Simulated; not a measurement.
**Relaxing AcOs2 (MoPt2-type structure)**

The computed numbers are results of LDA, scalar-relativistic (no spin polarisation) in a plane-wave PAW code at 600 eV, Γ-centred 12×12×12 mesh, 0.05 eV Gaussian smearing. The datasets are the program's generated set soft_2.

This is a trial structure made by placing the elements on a prototype's sites, so it needn't be the stable form.

The first cell:

```
Ac Os
1.0
    -1.64906    2.34844    4.94717
     1.64906   -2.34844    4.94717
     1.64906    2.34844   -4.94717
Ac Os
1 2
Direct
  0.00000 0.00000 0.00000
  0.64667 0.64667 0.00000
  0.35333 0.35333 0.00000
```

The first steps of the search for zero pressure:

```csv
run,level,k-mesh,kind,V (Å³/atom),P (GPa),gap on the mesh (eV)
1,LDA,8×8×8,fixed cell,25.55,-21.1,metal
```

In a fixed cell the atoms aren't relaxed, so its pressure can be far from that of the relaxed cell at the same volume.

Question: At which volume does LDA reach zero pressure?

Answer: 21.47 Å³/atom, about 15.9 % under the start.

The steps that followed:

```csv
run,level,k-mesh,kind,V (Å³/atom),P (GPa),E − E(final) (meV/atom),gap on the mesh (eV)
2,LDA,8×8×8,"shape and atoms relaxed, volume fixed",25.55,-10.7,–,metal
3,LDA,8×8×8,"shape and atoms relaxed, volume fixed",24.27,-8.8,–,metal
4,LDA,8×8×8,"shape and atoms relaxed, volume fixed",23.05,-5.9,–,metal
5,LDA,8×8×8,"shape and atoms relaxed, volume fixed",21.90,-1.8,–,metal
6,LDA,8×8×8,"shape and atoms relaxed, volume fixed",21.47,0.0,–,metal
7,LDA,12×12×12,"shape and atoms relaxed, volume fixed",21.47,0.0,0.0,metal
```

Cell and atoms are those of this level's equilibrium.

The final structure (symmetry read at 0.01 Å). Symmetry: Immm, No. 71, orthorhombic system. The conventional cell has a = 2.989 Å, b = 5.053 Å, c = 8.530 Å, α = 90.00°, β = 90.00°, γ = 90.00°. Around Ac (site symmetry mmm) lie 2 Ac at 2.99 Å and 10 Os at 3.13 to 3.15 Å. Os (site symmetry mm2) has 1 Os at 2.28 Å as nearest neighbours. (Shells end 15 % past the nearest neighbour.)

| atom | site | symmetry | x | y | z |
| --- | --- | --- | --- | --- | --- |
| Ac | 2a | mmm | 0.0000 | 0.0000 | 0.0000 |
| Os | 4i | mm2 | 0.0000 | 0.0000 | 0.6336 |

At the final geometry the gap, band path included, is zero (metallic). Against the elements' standard states, run alike and uncorrected, the formation energy is 1.33 eV/atom, so this structure is unstable against them at this level. The runs in the table took roughly 7 core-minutes.

**Why it comes out so.**

With 53 valence electrons in the calculation's cell and no magnetic order, the bands, two electrons each, can't all be full or empty: band theory demands a metal. (Only strong correlation, outside this picture, could make a Mott insulator of it.)

No spin–orbit coupling, a notable omission for heavy elements.
